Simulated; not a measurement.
Fe13Ge3 in space group Pm-3m (No. 221; Pearson symbol cP16) at seven volumes, the unnamed program at the r²SCAN level (PAW), atoms relaxed at each in a fixed cubic cell. One row is withheld.

| V (Å³/atom) | P (GPa) |
|---|---|
| 10.875 | 19.09 |
| 11.233 | 11.80 |
| 11.592 | 5.94 |
| 11.950 | -0.01 |
| 12.309 | -3.49 |
| 12.667 | -7.56 |
| 13.026 | ? |

**Question.** Fit the shown pressures and predict the withheld one.

**Answer.** P = (3/2)B₀(x^(7/2) − x^(5/2))[1 + (3/4)(B′ − 4)(x − 1)] with x = (V₀/V)^(2/3). Least squares on the six rows gives V₀ = 11.989 Å³/atom, B₀ = 155 GPa, B′ = 4.80. At V = 13.026, x = 0.9462 and P = -10.54 GPa. The run itself gave -10.52 GPa. So close a match is partly chance: the shown pressures scatter about the fitted curve by much more than this difference, most of all at 11.950 and 12.309 Å³/atom, so B₀ and B′ are rough.

The workflow started from a Materials Project entry (that database holds measured and hypothetical structures alike); the Crystallography Open Database copy checked does not list it. Whether it is the stable phase at ambient conditions was not checked. Symmetry was held in the r²SCAN relaxation; whether a distortion lowers the energy is not shown. Magnetic state: ferromagnetic, the only order run, not a proven ground state. Other orbital occupations within this spin state were not tried.

Potentials: the later of the program's two PAW sets.
